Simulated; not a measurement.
hypothetical SiO$_{2}$ (CdI2 type)

```
CELL_PARAMETERS angstrom
      2.67027     0.00000     0.00000
     -1.33513     2.31252     0.00000
      0.00000     0.00000     4.54229
ATOMIC_POSITIONS crystal
  Si 0.00000 0.00000 0.00000
  O  0.66667 0.33333 0.19876
  O  0.33333 0.66667 0.80124
```

The relaxed cell is deformed in two ways at once: its volume V is scaled, and at that volume it is stretched along z (the c axis of the conventional cell) so that c/a changes. Fractional atomic positions are held.

Level of theory: r2SCAN+rVV10 (plane waves to 500 eV, PAW, scalar-relativistic). k mesh 14×14×7 (Γ-centred), Fermi-Dirac smearing 0.05 eV. E stands for the smeared free energy. As the atoms are clamped, bonds stretch with the cell, which overstates energies and stresses. SiO2 was placed on the CdI2 prototype; in this space group it isn't among the measured cells at hand, so it is a hypothetical phase, unless it forms under other conditions; the measured cells at hand, not all of them of phases that last at room temperature, have space group No. 92 or 136 or 152 or 180. SiO2 was relaxed with its symmetry unable to fall.

Changes of ΔE (kJ/mol of atoms) from the point V/V₀ = 1.000, (c/a)/(c/a)₀ = 1.000 when one coordinate moves alone (two changes are said to add if the coupling is within 5 % of the smaller one, nearly so within 20 %):

| point | change |
|---|---|
| V/V₀ = 1.000, (c/a)/(c/a)₀ = 0.960 | 0.922 |
| V/V₀ = 1.000, (c/a)/(c/a)₀ = 0.973 | 0.409 |
| V/V₀ = 1.000, (c/a)/(c/a)₀ = 0.987 | 0.102 |
| V/V₀ = 0.960, (c/a)/(c/a)₀ = 1.000 | 1.233 |
| V/V₀ = 0.973, (c/a)/(c/a)₀ = 1.000 | 0.536 |
| V/V₀ = 0.987, (c/a)/(c/a)₀ = 1.000 | 0.131 |
| V/V₀ = 1.013, (c/a)/(c/a)₀ = 1.000 | 0.125 |
| V/V₀ = 1.027, (c/a)/(c/a)₀ = 1.000 | 0.489 |
| V/V₀ = 1.040, (c/a)/(c/a)₀ = 1.000 | 1.075 |
| V/V₀ = 1.000, (c/a)/(c/a)₀ = 1.013 | 0.101 |
| V/V₀ = 1.000, (c/a)/(c/a)₀ = 1.027 | 0.403 |
| V/V₀ = 1.000, (c/a)/(c/a)₀ = 1.040 | 0.904 |

Question: What is the change at V/V₀ = 0.987, (c/a)/(c/a)₀ = 0.987, where both move, and how far is it from the sum?

Answer: The sum of the single changes is 0.131 + (0.102) = 0.233; the calculation gives 0.157, so the coupling contributes -0.076 (over 20 % of the smaller single change, not additive).

Question: What is the change at V/V₀ = 1.040, (c/a)/(c/a)₀ = 1.040, where both move, and how far is it from the sum?

Answer: The sum of the single changes is 1.075 + (0.904) = 1.979; the calculation gives 1.340, so the coupling contributes -0.639 (over 20 % of the smaller single change, not additive).

Question: What is the change at V/V₀ = 0.973, (c/a)/(c/a)₀ = 0.973, where both move, and how far is it from the sum?

Answer: The sum of the single changes is 0.536 + (0.409) = 0.945; the calculation gives 0.632, so the coupling contributes -0.313 (over 20 % of the smaller single change, not additive).

(A scan under strain: stresses follow from slopes of the energy per volume, elastic moduli from its curvatures.)
